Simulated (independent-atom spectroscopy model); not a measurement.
Microprobe k-ratios of Na₂W₄O₁₃

Material: Na₂W₄O₁₃, density 6.278 g/cm³ (from a DFT-relaxed cell). Simulated microprobe data: single-scattering Monte Carlo (8000 tracks, Dirac elastic cross sections, Joy-Luo stopping), k-ratios against notional pure-element standards, absorption on the way out, no fluorescence or Coster-Kronig feeding. H to Be give no line. Absorption of lines under 1 keV comes from tables that are poor there, so their k-ratios are uncertain by tens of per cent; lines near an edge of the matrix are ill-defined too.

Beam 20 keV at normal incidence, take-off angle 40°.

| line | mass share (%) | k-ratio | k / mass fraction | escaping fraction | mean depth (nm) |
| --- | --- | --- | --- | --- | --- |
| Na Kα | 4.6 | 0.0229 | 0.49 | 0.31 | 480 |
| W Lα | 74.3 | 0.646 | 0.87 | 0.96 | 320 |
| O Kα | 21.0 | 0.0785 | 0.37 | 0.15 | 490 |

Run: 0.67 s of CPU time on 1 thread of Intel(R) Xeon(R) Processor @ 2.60GHz (shared host), peak memory 0.87 GiB. The time includes the standards where they had not yet been cached.
